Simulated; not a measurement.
A: FeS2 (marcasite type, space group Pnnm), a = 4.4388 Å, b = 5.4095 Å, c = 3.3896 Å, α = 90.00°, β = 90.00°, γ = 90.00°
B: HfSiO4 (zircon type, space group I4_1/amd), a = b = 6.6455 Å, c = 6.0141 Å, α = β = γ = 90.00°
C: ZnGeP2 (chalcopyrite), a = b = 5.4999 Å, c = 10.8444 Å, α = β = γ = 90.00°
D: InAgTe$_{2}$ (chalcopyrite), a = 6.5688 Å, b = 6.5688 Å, c = 13.0031 Å, α = 90.00°, β = 90.00°, γ = 90.00°
E: ZrSi$_{2}$ (C49 type, space group Cmcm), a = 3.7044 Å, b = 14.7922 Å, c = 3.6789 Å, α = β = γ = 90.00°

Scan: energy against volume (even scaling of the relaxed cell, symmetry kept). One method and one kind of scan serve all of them; meshes and ranges differ. All were relaxed with their symmetry unable to fall. FeS2 is run without spin polarisation. HfSiO4 is run without spin polarisation. Relaxed FeS2 has the space group of a phase filed in the COD or a table of measured cells, and wasn't matched to it further. Relaxed HfSiO4 has the space group of a phase filed in the COD or a table of measured cells, and wasn't matched to it further. Relaxed ZnGeP2 has the space group of a phase filed in the COD or a table of measured cells, and wasn't matched to it further. Relaxed ZrSi2 has the space group of a phase filed in the COD or a table of measured cells, and wasn't matched to it further. Spin-orbit coupling is left out. ZrSi2 is run without spin polarisation.

Question: Order them by bulk modulus at fixed cell shape (fitted) (lowest first) at the level PBE (plane waves to 420 eV, PAW, scalar-relativistic).

Answer: D (36.6 GPa), C (74.2 GPa), E (128 GPa), A (150 GPa), B (215 GPa)

(Under strain, the slope of the energy per volume gives the stress and its curvature an elastic modulus.)
